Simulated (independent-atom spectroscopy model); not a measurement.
Electron backscattering and penetration of HfI₃

Material: HfI₃, density 5.697 g/cm³ (from a DFT-relaxed cell). Monte Carlo simulation with 6000 electron tracks, free-atom Dirac elastic cross sections and the Joy-Luo stopping power; no straggling, secondaries or channelling.

Input settings:

```yaml
task: "sem"
elements: ["Hf", "I"]
counts: [1, 3]
density: 5.697   # g/cm^3
beam_energy: [2, 5, 30]   # keV
tilt: 0   # deg
```

Beam tilt 0° from the normal.

```
beam (keV)  backscatter coefficient  mean exit energy / beam energy  depth holding 99 % of tracks (nm)  median deposition depth (nm)  radius holding 90 % of exits (nm)
         2                     0.41                            0.73                                 64                            17                                 27
         5                     0.42                            0.74                                210                            60                                 97
        30                     0.43                            0.76                               3300                           960                               1800
```

Run: 0.85 s of CPU time on 1 thread of Intel(R) Xeon(R) Processor @ 2.60GHz (shared host), peak memory 0.87 GiB.
